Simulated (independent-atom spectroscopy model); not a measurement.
X-ray fluorescence of CaF₂

Material: CaF₂, density 3.18 g/cm³ (nominal value). Calculated with the Sherman equation for a thick sample under monochromatic light: primary fluorescence only, ideal detector. Only a fixed set of main lines is modelled (Kα, Kβ; from Sc Lℓ, Lη, Lα, Lβ1-4,6,15, Lγ1-3; from Gd Mα and Mβ, which are rough), and Siegbahn partners within 80 eV are merged at their weighted mean. Lines under 1 keV or 0.3 % are left out.

Conditions: 17.479 keV photons, incidence 45°, take-off 45° from the surface.

```csv
energy (keV),assignment,relative intensity,depth (μm)
3.690,"Ca Kα1,2",100.0,13
4.013,"Ca Kβ1,3",15.6,17
```

The depth is the 1/e sampling depth of each line in this geometry.

No peak is listed for F: its lines are not excited, lie outside the range or fall under the cut.
